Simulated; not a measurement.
From formation energies to a reaction energy: Cd3TeS2

Level of theory: DFT PBE, scalar-relativistic, plane waves, PAW. Settings: cutoff 420 eV, Γ-centred meshes spaced at most about 0.3 Å⁻¹, and about 0.25 Å⁻¹ or finer for metals (2π included), Gaussian smearing. No spin polarisation.

Formation energies are uncorrected and refer to the elements' standard structures at the same level.

All energies are static (0 K, no zero-point motion). Spin–orbit coupling, which can matter for Te, is left out. The reference forms of S and Te are held partly by dispersion forces, which this level lacks.

A trial structure of Cd3TeS2 (reached from: TbSi2Rh3 type (P6/mmm); relaxed: space group P6/mmm (No. 191), a = 7.014 Å, c = 3.548 Å) has a formation energy of -0.100 eV/atom. At its composition the lowest mixture among the elements and 6 reference phases computed alike (others may be missing) consists of these:

```
       phase  source  ΔE_f (eV/atom)
CdS (P6_3mc)     COD          -0.660
CdTe (F-43m)     COD          -0.464
```

Question: Write the balanced decomposition and find its energy per atom, per formula unit and per mole of formula units.

Answer: Balancing Cd, Te and S gives Cd3TeS2 → 2 CdS + CdTe. The left side holds 6 atoms, and the products take 4/6 (CdS) and 2/6 (CdTe) of them. The mixture therefore lies at 4/6 × (-0.660) + 2/6 × (-0.464) = -0.595 eV/atom. The reaction energy is -0.595 − (-0.100) = -0.495 eV/atom. Times 6 atoms that is -2.970 eV per Cd3TeS2, and times 96.485 it is -287 kJ per mole of Cd3TeS2. Decomposition is downhill, so the trial structure is unstable against this mixture.
